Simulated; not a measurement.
P$_{2}$Ru:
```xyz
6
Lattice="5.1026 0.0000 0.0000 0.0000 5.8686 0.0000 0.0000 0.0000 2.8620" Properties=species:S:1:pos:R:3 pbc="T T T"
P      1.7223     5.1164     1.4310
P      3.3804     0.7522     1.4310
P      4.2736     3.6865     0.0000
P      0.8290     2.1821     0.0000
Ru     2.5513     2.9343     1.4310
Ru     0.0000     0.0000     0.0000
```

Relaxed with PBEsol. Special points in fractions of this cell's reciprocal vectors: Γ (0.000, 0.000, 0.000); X (0.500, 0.000, 0.000); S (0.500, 0.500, 0.000); Y (0.000, 0.500, 0.000); Z (0.000, 0.000, 0.500); U (0.500, 0.000, 0.500); R (0.500, 0.500, 0.500); T (0.000, 0.500, 0.500).

Problem. List the band energies nearest the valence-band maximum at these points for PBEsol (plane waves, PAW).

Solution. In eV from the valence-band maximum; about four levels below and three above (degenerate sets whole), none deeper than 8.9 eV; points with the same levels are listed once.

| k | below | above |
|---|---|---|
| Γ | -1.25 -0.83 -0.57 -0.30 | 1.62 3.19 3.52 |
| X | -1.04 -1.04 -0.55 -0.55 | 3.83 3.83 3.94 3.94 |
| S | -0.51 -0.51 -0.43 -0.43 | 2.70 2.70 4.17 4.17 |
| Y | -0.65 -0.65 -0.63 -0.63 | 2.85 2.85 3.14 3.14 |
| Z | -1.11 -1.11 -0.91 -0.91 | 1.19 1.19 3.08 3.08 |
| U | -2.11 -2.11 -1.27 -1.27 | 2.09 2.09 3.36 3.36 |
| R | -1.58 -1.58 -0.28 -0.28 | 1.58 1.58 2.71 2.71 |
| T | -2.02 -2.02 0.00 0.00 | 1.37 1.37 2.01 2.01 |

Space group Pnnm. The workflow started from a Materials Project entry (that database holds measured and hypothetical structures alike); the Crystallography Open Database files this formula in space group No. 58, but the cells were not matched. Whether it is the stable phase at ambient conditions was not checked. The cell was relaxed with PBEsol under the symmetry of its start; its stability against distortions is not shown here. The run is not spin-polarised. Spin–orbit coupling is left out wherever it is not named.

Potentials: the later of the program's two PAW sets.
